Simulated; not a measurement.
BiIO:
```yaml
crystal:
  lattice:
    - [3.99358, 0.00000, 0.00000]
    - [0.00000, 3.99358, 0.00000]
    - [0.00000, 0.00000, 9.35930]
  atoms:
    - { symbol: Bi, position: [0.00000, 0.50000, 0.86975] }
    - { symbol: Bi, position: [0.50000, 0.00000, 0.13025] }
    - { symbol: I, position: [0.50000, 0.00000, 0.67210] }
    - { symbol: I, position: [0.00000, 0.50000, 0.32790] }
    - { symbol: O, position: [0.00000, 0.00000, 0.00000] }
    - { symbol: O, position: [0.50000, 0.50000, 0.00000] }
```

Relaxed with r²SCAN+D4. Special points in fractions of this cell's reciprocal vectors: Γ (0.000, 0.000, 0.000); X (0.000, 0.500, 0.000); M (0.500, 0.500, 0.000); Z (0.000, 0.000, 0.500); R (0.000, 0.500, 0.500); A (0.500, 0.500, 0.500).

### Question
List the band energies nearest the valence-band maximum at these points for plane-wave PAW r²SCAN+D4.

### Answer
In eV from the valence-band maximum; about four levels below and three above (degenerate sets whole), none deeper than 8.9 eV; points with the same levels are listed once.

```
k                          below                above
-  -----------------------------  -------------------
Γ        -0.58 -0.58 -0.58 -0.58  1.94 3.00 4.58 4.58
X        -0.65 -0.65 -0.03 -0.03  4.39 4.39 4.54 4.54
M        -1.71 -1.71 -0.90 -0.90  2.70 2.70 4.44 4.44
Z  -0.83 -0.83 -0.39 -0.29 -0.29  1.92 2.55 4.38 4.38
R        -0.65 -0.65 -0.03 -0.03  4.28 4.28 4.55 4.55
A        -1.78 -1.78 -0.99 -0.99  3.25 3.25 4.56 4.56
```

Space group P4/nmm. The first step of the workflow began from a Materials Project structure, measured or hypothetical; the Crystallography Open Database files this formula in space group No. 129, but the cells were not matched. Whether it is the stable phase at ambient conditions was not checked. Symmetry was held in the r²SCAN+D4 relaxation; its stability against distortions is not shown here. Scalar-relativistic: spin–orbit coupling is off unless named, which matters more the heavier the elements.

Potentials: the later of the program's two PAW sets.
